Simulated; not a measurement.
An unnamed-code run. Input:

Unnamed-code input:
```yaml
crystal:
  lattice:
    - [3.1663663079, 0.0, 0.0]
    - [-1.583183154, 2.7421536604, 0.0]
    - [0.0, 0.0, 13.7075639072]
  atoms:
    - { symbol: Ti, position: [0.3333333333, 0.6666666667, 0.08104877] }
    - { symbol: Ti, position: [0.6666666667, 0.3333333333, 0.91895123] }
    - { symbol: Ti, position: [0.6666666667, 0.3333333333, 0.58104877] }
    - { symbol: Ti, position: [0.3333333333, 0.6666666667, 0.41895123] }
    - { symbol: Sn, position: [0.3333333333, 0.6666666667, 0.75] }
    - { symbol: Sn, position: [0.6666666667, 0.3333333333, 0.25] }
    - { symbol: C, position: [0.0, 0.0, 0.0] }
    - { symbol: C, position: [0.0, 0.0, 0.5] }
kpoints:
  mp_grid: { grid: [15, 15, 3] }
hamiltonian:
  xc: r2scan
  pseudopotentials: { kind: paw }
scf:
  occupations: { method: gaussian, width: 0.05 }
relax:
  f_tol: 0.002
  max_steps: 60
  cell: { stress_tol: 0.015 }
output: { eigenvalues: true }
```

Output (shortened):

```
Relaxation: its limit of steps is 60 (relax.max_steps)
Pseudopotentials: kind: paw
Pseudopotential: Ti, paw, valence charge 12
Pseudopotential: Sn, paw, valence charge 14
Pseudopotential: C, paw, valence charge 4
Functional definition: r2SCAN
Crystal: 8 atoms, lattice volume = 119.018 Å³
Basis set: ecut = 500 eV, 2989 PW (Γ), exchange–correlation on 96×96×400 points (64 copies of the dense FFT grid, shifted against one another)
Bands: 51, of which v1, the nominal top of the filled ones, is band 42 counted from 1 (41 counted from 0)
Symmetry: 24 space group operations
Space group: P63/mmc (ITA 194), of the structure as read, at distance tolerance 4.9e-5 Å
k-points: 54 of 675
PAW frozen core: Ti, regenerated for the run's functional
PAW frozen core: Sn, regenerated for the run's functional
PAW frozen core: C, regenerated for the run's functional
Initial wavefunctions: pseudopotential atomic-orbital guess
Eigensolver: davidson
Functional: x = r2scan, c = r2scan; τ floored in thin density (d = 2e-4 eV/Å³)
all-band conjugate gradients solve this SCF's bands
SCF 1 converged in 8 iterations: F = -22604.560779 eV  dr2 = 9.93e-9
relax step   1: F+E_penalty+E_count = -22604.56077883 eV  Δ(F+E_penalty+E_count) = +0.000e0 eV  max|allowed force component| = 6.825e-2 eV/Å  Δτ_max = 0.0000 Å  P = -0.012 GPa  Ω = 119.018 Å³  (8 SCF iters, dr2 threshold 1.00e-7 eV, accepted)
density extrapolation: transplant  |δρ|_rms = 3.388e-2 e/Å³  SAD shift = 1.702e-2 e/Å³
Crystal: 8 atoms, lattice volume = 119.460 Å³
Basis set: ecut = 500 eV, 3039 PW (Γ), exchange–correlation on 96×96×400 points (64 copies of the dense FFT grid, shifted against one another)
Initial density: handed on by an earlier stage of this run
Initial wavefunctions: those handed on with the density
SCF 2 converged in 6 iterations: F = -22604.560690 eV  dr2 = 4.84e-8
relax step   2: F+E_penalty+E_count = -22604.56069042 eV  Δ(F+E_penalty+E_count) = +8.841e-5 eV  max|allowed force component| = 2.771e-2 eV/Å  Δτ_max = 0.0069 Å  P = -0.317 GPa  Ω = 119.460 Å³  energy of the carried Pulay correction = -1.718e-4 eV  (6 SCF …
density extrapolation: transplant  |δρ|_rms = 3.383e-2 e/Å³  SAD shift = 7.152e-3 e/Å³
Crystal: 8 atoms, lattice volume = 119.121 Å³
Basis set: ecut = 500 eV, 3015 PW (Γ), exchange–correlation on 96×96×400 points (64 copies of the dense FFT grid, shifted against one another)
SCF 3 converged in 5 iterations: F = -22604.561460 eV  dr2 = 8.87e-8
relax step   3: F+E_penalty+E_count = -22604.56146045 eV  Δ(F+E_penalty+E_count) = -7.700e-4 eV  max|allowed force component| = 4.099e-3 eV/Å  Δτ_max = 0.0027 Å  P = +0.030 GPa  Ω = 119.121 Å³  energy of the carried Pulay correction = -3.996e-5 eV  (5 SCF …
density extrapolation: transplant  |δρ|_rms = 3.390e-2 e/Å³  SAD shift = 4.584e-4 e/Å³
Crystal: 8 atoms, lattice volume = 119.137 Å³
SCF 4 converged in 6 iterations: F = -22604.561457 eV  dr2 = 7.56e-10
relax step   4: F+E_penalty+E_count = -22604.56145686 eV  Δ(F+E_penalty+E_count) = +3.592e-6 eV  max|allowed force component| = 1.013e-3 eV/Å  Δτ_max = 0.0002 Å  P =  0.000 GPa  Ω = 119.137 Å³  energy of the carried Pulay correction = -4.616e-5 eV  (6 SCF …
Crystal: 8 atoms, lattice volume = 119.137 Å³
Basis set: ecut = 500 eV, 3015 PW (Γ), exchange–correlation on 96×96×432 points (64 copies of the dense FFT grid, shifted against one another)
Initial wavefunctions: pseudopotential atomic-orbital guess (no wavefunctions were taken with the density)
SCF 5 converged in 6 iterations: F = -22604.561510 eV  dr2 = 1.45e-12
relax step   5: F+E_penalty+E_count = -22604.56150959 eV  Δ(F+E_penalty+E_count) = -5.273e-5 eV  max|allowed force component| = 1.018e-3 eV/Å  Δτ_max = 0.0000 Å  P = +0.000 GPa  Ω = 119.137 Å³  stress off target by 3.21e-3 GPa  SCF on the basis re-selected at …
SCF converged after 6 iterations
Stability not checked: this state was not tested for a lower state beside it, because too few of the mixer's solves of this state at the end of the SCF gave a …
Free energy (F): -22604.561510 eV
Harris-Foulkes:  -22604.561510 eV  (|F-HF|=3.64e-12)
Internal energy: -22604.556425 eV  (E = F + TS)
E sigma→0 (E₀):  -22604.558968 eV
Entropy (-TS):   -0.005084 eV (-0.636 meV/atom)
Fermi energy:    14.572148 eV
--- Per-component energies (eV) ---
  E_band       = -686.766887
  E_kinetic    = 1649.523962
  E_local      = -4671.821690  (includes V_loc(G=0)·N_el)
  E_nonlocal   = 13.239878
  E_hartree    = 2304.552107
  E_xc         = -1222.037071
  E_vxc        = -880.138682  (∫ρ·V_xc dr)
  E_paw        = -12748.315906  (= ΣΔE_a)
  E_vpaw       = -1463.637053  (= ΣTr[D̂ρ^β])
  E_aug_tail   = 0.000380  (compensation charges beyond the density's cutoff)
  E_vtau       = 56.962050  (kinetic-family band-sum trace: ∫τ·v_τ [+ j·A + Jᵃ·Aᵃ] dr)
  E_ewald      = -7930.105349
  E_core_change = 0.407264  (= ΣΔE_core)
  E_smearing   = -0.005084  (= −TS)
  E_closure    = 0.000000  (closes the sum)
  Σ components = -22604.561510   (vs F -22604.561510, Δ=0.00e0)
--- Forces (eV/Å), atoms counted from 1 ---
  atom   1  Ti     0.00000000     0.00000000    -0.00101815
  atom   2  Ti     0.00000000     0.00000000     0.00101815
  atom   3  Ti     0.00000000     0.00000000    -0.00101815
  atom   4  Ti     0.00000000     0.00000000     0.00101815
  atom   5  Sn     0.00000000     0.00000000     0.00000000
  atom   6  Sn     0.00000000     0.00000000     0.00000000
  atom   7  C      0.00000000     0.00000000     0.00000000
  atom   8  C      0.00000000     0.00000000     0.00000000
  max |Σ_I F_I| component: 5.55e-17 eV/Å
--- Stress (GPa, compression-positive) ---
        0.001815       0.000000       0.000000
        0.000000       0.001815       0.000000
        0.000000       0.000000      -0.003210
  P = ⅓ Tr σ = 0.0001 GPa (0.001 kbar)
  The stress holds the Pulay correction. Without it, at fixed plane waves, as pw.x and ABINIT print it: P = -0.0623 GPa
  The stress includes an estimate of the error left by incomplete SCF convergence (largest component 0.0000 GPa).
--- Band table (eV; the first three rows and the last of 54) ---
  k-point 0: bands = ["-44.9973", "-44.9972", "-44.9204", "-44.9203", "-20.4751", "-20.4719", "-20.0951", "-20.0916", "-20.0403", "-20.0403", "-20.0403", "-20.0403", "-19.9788", "-19.9788", "-19.9788", "-19.9788", "-7.9478", "-7.9478", "-7.9478", "-7.9478", …
  k-point 1: bands = ["-44.9973", "-44.9972", "-44.9203", "-44.9203", "-20.4743", "-20.4727", "-20.0942", "-20.0924", "-20.0403", "-20.0403", "-20.0403", "-20.0403", "-19.9788", "-19.9788", "-19.9788", "-19.9788", "-7.9478", "-7.9478", "-7.9478", "-7.9478", …
  k-point 2: bands = ["-44.9951", "-44.9950", "-44.9197", "-44.9196", "-20.4713", "-20.4682", "-20.1063", "-20.1031", "-20.0454", "-20.0454", "-20.0434", "-20.0431", "-19.9884", "-19.9884", "-19.9792", "-19.9792", "-7.9504", "-7.9504", "-7.9365", "-7.9365", …
  k-point 53: bands = ["-44.9219", "-44.9219", "-44.9219", "-44.9219", "-20.3396", "-20.3396", "-20.3393", "-20.3393", "-20.3032", "-20.3030", "-20.1223", "-20.1221", "-20.0785", "-20.0785", "-20.0780", "-20.0780", "-7.8379", "-7.8379", "-7.8267", "-7.8267", …
  band table: 51 of 51 bands, residual norms ≤ 1.0e-3 eV
--- Relaxed structure (4 steps of the walk, 4 accepted, 1 SCFs on fresh bases) ---
  F+E_penalty+E_count = -22604.56150959 eV   max|allowed force component| = 1.018e-3 eV/Å   (the final SCF, on the basis selected at the relaxed cell)
to start a new deck from the relaxed geometry:
  cell:  # Å, volume = 119.1366 Å³
    - [3.165239299950971, 2.8857307114326116e-11, 0.0]
    - [-1.5826196500004766, 2.7411776427999848, 0.0]
    - [0.0, 0.0, 13.730980093613475]
  atoms:
    - { symbol: Ti, position: [0.3333333333333333, 0.6666666666666667, 0.08075294664874463] }
    - { symbol: Ti, position: [0.6666666666666666, 0.33333333333333337, 0.9192470533512552] }
    - { symbol: Ti, position: [0.6666666666666666, 0.33333333333333337, 0.5807529466487446] }
    - { symbol: Ti, position: [0.3333333333333333, 0.6666666666666667, 0.4192470533512554] }
    - { symbol: Sn, position: [0.3333333333333333, 0.6666666666666667, 0.7499999999999999] }
    - { symbol: Sn, position: [0.6666666666666666, 0.33333333333333337, 0.24999999999999997] }
    - { symbol: C, position: [0.0, 0.0, 0.0] }
    - { symbol: C, position: [0.0, 0.0, 0.49999999999999994] }
```

Cost: about 110 core-seconds (a rough figure) on shared cores.

Space group P6_3/mmc. The workflow started from a Materials Project entry (that database holds measured and hypothetical structures alike); the Crystallography Open Database copy checked does not list it. Whether it is the stable phase at ambient conditions was not checked. The r²SCAN relaxation kept the symmetry of its start; whether a distortion lowers the energy is not shown. No spin polarisation was allowed. Scalar-relativistic: spin–orbit coupling is off unless named, which matters more the heavier the elements.

Potentials: the later of the program's two PAW sets.

The unnamed code is a plane-wave DFT program.
